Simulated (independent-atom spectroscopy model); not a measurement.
**Photoelectron survey of Cu**

Material: Cu, density 8.96 g/cm³ (nominal value). Simulated without chemical shifts from Dirac-Slater cross sections, dipole angular factors and TPP-2M paths; analyser transmission is flat. The TPP-2M gap parameter is set to 0, which shortens the paths if the solid is an insulator. At this photon energy non-dipole terms are ignored and TPP-2M is extrapolated. Listed are full shells bound by more than 14 eV, with kinetic energy above 150 eV and area above 1 % of the strongest (a doublet is listed only if both partners pass the cuts on binding and kinetic energy, and then whole if its stronger partner passes 1 %); Auger lines and the 2s levels of N, O and F are left out, and shallow levels are bands in real solids.

Conditions: photon energy 5414.7 eV, 54.7° between source and analyser.

Peaks as binding energy (eV) (assignment, relative intensity): 75.1 (Cu 3p3/2, 11.8), 77.3 (Cu 3p1/2, 6.4), 122.5 (Cu 3s, 17.2), 932.7 (Cu 2p3/2, 84.4), 952.3 (Cu 2p1/2, 45.2), 1096.7 (Cu 2s, 100.0).
